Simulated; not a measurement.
Relaxed-ion elastic tensor of GaN (rock salt, space group No. 225) in GPa (Voigt order), the unnamed program at the PBE level (PAW); density 7.15 g/cm³, 9.72 Å³ per atom.

```
316  157  157  0.0  0.0  0.0
157  316  157  0.0  0.0  0.0
157  157  316  0.0  0.0  0.0
0.0  0.0  0.0  205  0.0  0.0
0.0  0.0  0.0  0.0  205  0.0
0.0  0.0  0.0  0.0  0.0  205
```

Task: Is the crystal mechanically stable?

Result: Yes: the smallest eigenvalue of C is 159 GPa.

Task: Work out the Voigt, Reuss and Hill averages.

Result: K_V = 210, K_R = 210, K_H = 210; G_V = 155, G_R = 126, G_H = 140 GPa.

Task: Give Young's modulus, Poisson's ratio, Pugh's ratio and the universal anisotropy index.

Result: E = 9KG/(3K + G) = 344 GPa; ν = 0.23; K/G = 1.49 (brittle by the Pugh limit of 1.75); A_U = 5G_V/G_R + K_V/K_R − 6 = 1.16.

Task: Estimate the sound speeds and the Debye temperature.

Result: v_l = √((K + 4G/3)/ρ) = 7450 m/s, v_t = √(G/ρ) = 4430 m/s, mean 4910 m/s; Θ = (h/k)(3n/4πV)^(1/3) v_m = 684 K.

Task: Give the Zener ratio and Young's modulus along [100], [110] and [111].

Result: A = 2C44/(C11 − C12) = 2.58; 1/E = S11 − 2(S11 − S12 − S44/2)Γ with Γ = 0, 1/4, 1/3 gives 212, 358, 465 GPa.

Task: Solve the Christoffel equation for the three sound speeds along [100], [110], [111].

Result: Eigenvalues of C_ijkl n_j n_l equal ρv². In km/s, slowest first: [100] 5.36, 5.36, 6.64; [110] 3.33, 5.36, 7.86; [111] 4.12, 4.12, 8.22.

Space group Fm-3m (rock salt). This is a known high-pressure phase of the composition, computed here at zero pressure and temperature. The cell was relaxed with PBE under the symmetry of its start; phonons on a q-mesh show no instability.

Potentials: the later of the program's two PAW sets.
